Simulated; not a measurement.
Starting cell, NbN (rock salt):

```xyz
2
Lattice="0.0000 2.1901 2.1901 2.1901 0.0000 2.1901 2.1901 2.1901 0.0000" Properties=species:S:1:pos:R:3 pbc="T T T"
N      0.0000     0.0000     0.0000
Nb     2.1901     2.1901     2.1901
```

Scan: atom 2 (Nb, nearest neighbour N at 2.190 Å; its periodic images, 3.1 Å or more away, move with it) is displaced along Cartesian [110], direction (0.707, 0.707, 0.000) in Cartesian axes, by s. The other atoms stay.

Level of theory: PBEsol (plane waves to 420 eV, PAW, scalar-relativistic). k mesh 15×15×15 (Γ-centred), Fermi-Dirac smearing 0.05 eV. E stands for the smeared free energy. With partly filled bands, energies and forces of such displacements shift with the k mesh and the smearing. NbN is run without spin polarisation. NbN was relaxed with its symmetry unable to fall. This is a high-temperature form of NbN. The zero of ΔE is the undisplaced structure. The last digit holds for this mesh only.

```json
[
 {"s (Å)": "-0.440", "ΔE (meV/cell)": "withheld"},
 {"s (Å)": "-0.352", "ΔE (meV/cell)": "580.8"},
 {"s (Å)": "-0.264", "ΔE (meV/cell)": "311.4"},
 {"s (Å)": "-0.176", "ΔE (meV/cell)": "128.6"},
 {"s (Å)": "-0.088", "ΔE (meV/cell)": "29.9"},
 {"s (Å)": "0.000", "ΔE (meV/cell)": "0.0"},
 {"s (Å)": "0.088", "ΔE (meV/cell)": "29.9"},
 {"s (Å)": "0.176", "ΔE (meV/cell)": "128.6"},
 {"s (Å)": "0.264", "ΔE (meV/cell)": "311.4"},
 {"s (Å)": "0.352", "ΔE (meV/cell)": "580.8"},
 {"s (Å)": "0.440", "ΔE (meV/cell)": "withheld"}
]
```

Q: Fit an even polynomial form (powers 2, 4, 6) to the given rows and predict ΔE at s = -0.440.

A: Least squares on the 9 given rows: ΔE = (3793)·s² + (12870)·s⁴ + (-45580)·s⁶, in meV/cell with s in Å; root-mean-square residual 0.12 meV/cell. At -0.440 the fit gives 886.0 meV/cell; the calculation gives 945.1 meV/cell, so the extrapolation is off by -59.1 (-6.3 %). The quadratic term alone would give 734.3 meV/cell.

(A displaced cell: forces are minus the slopes of the energy, force constants its curvatures, and phonons follow from these.)
